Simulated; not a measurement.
Co₂Si:
```xyz
12
Lattice="4.8068 0.0000 0.0000 0.0000 3.6713 0.0000 0.0000 0.0000 6.9699" Properties=species:S:1:pos:R:3 pbc="T T T"
Si     1.4440     2.7535     4.2168
Si     3.3628     0.9178     2.7532
Si     0.9594     0.9178     0.7318
Si     3.8474     2.7535     6.2381
Co     4.6245     2.7535     1.5259
Co     0.1823     0.9178     5.4440
Co     2.5856     0.9178     5.0109
Co     2.2211     2.7535     1.9591
Co     3.9738     2.7535     3.9383
Co     0.8330     0.9178     3.0317
Co     3.2364     0.9178     0.4533
Co     1.5704     2.7535     6.5166
```
The run is spin-polarised; directions of the spins, atom by atom (0: almost none): 0 0 0 0 ↑ ↑ ↑ ↑ ↑ ↑ ↑ ↑. The moments are small, about 0.3 μB on the first four Co atoms and 0.2 μB on the last four.

Relaxed with PBEsol. Special points in fractions of this cell's reciprocal vectors: Γ (0.000, 0.000, 0.000); X (0.500, 0.000, 0.000); S (0.500, 0.500, 0.000); Y (0.000, 0.500, 0.000); Z (0.000, 0.000, 0.500); U (0.500, 0.000, 0.500); R (0.500, 0.500, 0.500); T (0.000, 0.500, 0.500).

Problem. List the band energies nearest the Fermi level at these points for DFT-PBEsol with PAW potentials.

Solution. In eV from the Fermi level; about four levels below and three above (degenerate sets whole), none deeper than 8.9 eV; points with the same levels are listed once.

| k | below | above |
|---|---|---|
| Γ ↑ | -0.27 -0.18 -0.08 -0.04 | 0.41 0.87 1.68 |
| X ↑ | -0.29 -0.29 -0.06 -0.06 | 2.22 2.22 2.95 2.95 |
| S ↑ | -0.55 -0.55 -0.55 -0.55 | 0.21 0.21 0.21 0.21 |
| Y ↑ | -0.03 -0.03 -0.02 -0.02 | 1.81 1.81 2.24 2.24 |
| Z ↑ | -0.16 -0.16 -0.05 -0.05 | 0.55 0.55 1.18 1.18 |
| U ↑ | -0.39 -0.39 -0.05 -0.05 | 0.50 0.50 1.06 1.06 |
| R ↑ | -0.67 -0.67 -0.67 -0.67 | 0.25 0.25 0.25 0.25 |
| T ↑ | -0.42 -0.42 -0.08 -0.08 | 0.46 0.46 0.63 0.63 |
| Γ ↓ | -0.27 -0.25 -0.19 -0.04 | 0.18 0.29 0.30 |
| X ↓ | -0.11 -0.11 -0.03 -0.03 | 0.29 0.29 2.40 2.40 |
| S ↓ | -0.33 -0.33 -0.33 -0.33 | 0.48 0.48 0.48 0.48 |
| Y ↓ | -0.69 -0.69 -0.26 -0.26 | 0.28 0.28 0.31 0.31 |
| Z ↓ | -0.46 -0.46 -0.01 -0.01 | 0.15 0.15 0.19 0.19 |
| U ↓ | -0.22 -0.22 -0.21 -0.21 | 0.29 0.29 0.75 0.75 |
| R ↓ | -0.45 -0.45 -0.45 -0.45 | 0.54 0.54 0.54 0.54 |
| T ↓ | -0.65 -0.65 -0.17 -0.17 | 0.24 0.24 0.71 0.71 |

Space group Pnma. The cell was relaxed with PBEsol under the symmetry of its start. Spin order of the final state: ferromagnetic, the only order run, not a proven ground state.

Potentials: the later of the program's two PAW sets.
